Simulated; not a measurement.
Starting cell, ZrSi2 (C49 type, space group Cmcm):

```
CELL_PARAMETERS angstrom
      1.85222    -7.39608     0.00000
      1.85222     7.39608     0.00000
      0.00000     0.00000     3.67894
ATOMIC_POSITIONS crystal
  Si 0.94684 0.05316 0.75000
  Si 0.05316 0.94684 0.25000
  Si 0.24979 0.75021 0.75000
  Si 0.75021 0.24979 0.25000
  Zr 0.60537 0.39463 0.75000
  Zr 0.39463 0.60537 0.25000
```

In this cell atom 1 (Si, nearest neighbour Si at 2.420 Å; its periodic images, 3.7 Å or more away, move with it) is moved by s along Cartesian x, unit vector (1.000, 0.000, 0.000); all other atoms and the cell stay fixed.

All values below come from PBE (plane waves to 420 eV, PAW, scalar-relativistic). k mesh 10×10×10 (Γ-centred), Fermi-Dirac smearing 0.05 eV. The energy includes the smearing's −TS. With partly filled bands, energies and forces of such displacements shift with the k mesh and the smearing. Relaxed ZrSi2 has the space group of a phase filed in the COD or a table of measured cells, and wasn't matched to it further. ZrSi2 is run without spin polarisation. ZrSi2 was relaxed with its symmetry unable to fall. The zero of ΔE is the undisplaced structure. The last digit holds for this mesh only.

```tsv
s (Å)	ΔE (meV/cell)
-0.730	2344.6
-0.584	1523.1
-0.438	withheld
-0.292	387.7
-0.146	97.3
0.000	0.0
0.146	97.3
0.292	387.7
0.438	withheld
0.584	1523.1
0.730	2344.6
```

Task: Fit an even polynomial form (powers 2, 4, 6) to the given rows and predict ΔE at s = 0.438.

Result: Least squares on the 9 given rows: ΔE = (4572)·s² + (-290.7)·s⁴ + (-61.90)·s⁶, in meV/cell with s in Å; root-mean-square residual 0.06 meV/cell. At 0.438 the fit gives 866.0 meV/cell; the calculation gives 865.8 meV/cell, so the interpolation is off by 0.2 (+0.0 %). The quadratic term alone would give 877.1 meV/cell.

(A displaced cell: forces are minus the slopes of the energy, force constants its curvatures, and phonons follow from these.)
